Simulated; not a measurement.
Input:

GaAs (zinc blende, space group No. 216), a = b = c = 5.6593 Å, α = β = γ = 90.00°; the cell used has 2 atoms.

This is the PBEsol-relaxed structure.

### Question
All from PBEsol (plane waves, PAW), unless another level is named. Give the electronic dielectric constant ε∞ (DFPT).

### Answer
14.2.

### Question
Give the Born charges (a third of the trace).

### Answer
Ga +2.12, As -2.12 e.

Space group F-43m (zinc blende). Symmetry was held in the PBEsol relaxation. Spin–orbit coupling is left out wherever it is not named.

Potentials: the earlier of the program's two PAW sets. The files were generated under PBE; for other functionals the program regenerates the frozen cores, and for LDA and PBEsol the local potential too.
